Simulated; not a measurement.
# Strain response of TaSnO3

Level of theory: DFT r2SCAN, scalar-relativistic, plane waves, PAW. Settings: 500 eV cutoff, 10×10×10 k-mesh, Gaussian smearing of 0.10 eV, no spin polarisation.

The relaxed crystal:

```
CELL_PARAMETERS angstrom
4.03971 0.00000 0.00000
0.00000 4.03971 0.00000
0.00000 0.00000 4.03971
ATOMIC_POSITIONS crystal
Ta 0.50000 0.50000 0.50000
Sn 0.00000 0.00000 0.00000
O 0.00000 0.50000 0.50000
O 0.50000 0.00000 0.50000
O 0.50000 0.50000 0.00000
```

Deformation: uniaxial strain along c, with the lengths of a and b and the atoms relaxed and the angles held, all within the symmetry that the strain leaves. Energies are extrapolated to zero smearing.

A cell with an odd number of electrons and no spin polarisation is a metal by construction and may be lower with spin. Spin–orbit coupling is left out, which can shift energies with elements as heavy as these.

```
strain (%)  ΔE (meV/atom) a (Å) b (Å) c (Å)
      -3.0           13.5  4.071  4.071  3.919
      -2.0            5.8  4.060  4.060  3.959
      -1.0            1.4  4.050  4.050  3.999
      +0.0            0.0  4.040  4.040  4.040
      +1.0            1.3  4.030  4.030  4.080
      +2.0            4.9  4.021  4.021  4.120
      +3.0           10.6  4.012  4.012  4.161
```

Q: What stiffness (1/V) d²E/dε² at zero strain does a cubic fit over all points give?

A: A cubic fit gives (1/V) d²E/dε² = 325 GPa at zero strain (Young's modulus along this axis, angles held).

Q: How does the free axis a answer a small strain?

A: Between the innermost points its strain is -0.24 times the applied one.

Symmetry holds off the tilts and polar distortions that many cubic perovskites undergo.

Cost: 7 runs of about 9.7 core-minutes in all, on Arm Neoverse V2 (shared hosts).